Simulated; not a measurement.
**ZnAgF3: two-dimensional strain map**

Level of theory: DFT PBEsol, scalar-relativistic, plane waves, PAW. The runs took a 420 eV cutoff, a Γ-centred 8×8×8 mesh and Gaussian smearing (0.05 eV). No spin polarisation. Energies are free energies at this smearing, counted from the undisturbed cell; pressure is positive in compression.

The undisturbed cell (as given, not relaxed at this level; it stands at 8.3 GPa, and it needn't be the usual structure):

```
Zn Ag F
1.0
     3.89000    0.00000    0.00000
     0.00000    3.89000    0.00000
     0.00000    0.00000    3.89000
Zn Ag F
1 1 3
Direct
  0.50000 0.50000 0.50000
  0.00000 0.00000 0.00000
  0.50000 0.50000 0.00000
  0.00000 0.50000 0.50000
  0.50000 0.00000 0.50000
```

The cell is strained by p along both x and y and by q along z, fractional coordinates fixed. Points are written (p, q). At 8 GPa the given cell is far from its own equilibrium, so these figures belong to a strongly strained crystal.

Energy above the undisturbed cell in meV/atom (a dash: not computed):

```
 p \ q  -0.080  -0.040  0.000  0.040  0.080
-0.080   511.6   374.9  284.9  228.0  194.7
-0.040   254.8       –      ?      –      –
 0.000       ?       –    0.0      –      ?
 0.080    49.3       –   10.3      –   57.6
```

Question: Fill in the withheld energies.

Answer: (-0.040, 0.000): 89.0; (0.000, -0.080): 114.8; (0.000, 0.080): -9.7.

Symmetry holds off the tilts and polar distortions that many cubic perovskites undergo.

Timing: 13 of the runs behind this (PBEsol single point; inputs of 5 atoms) needed 2 to 5.8 s of wall time each (median 4.5 s), on one thread of Arm Neoverse V2 (where recorded). Some hosts were shared, and the program was a development build.
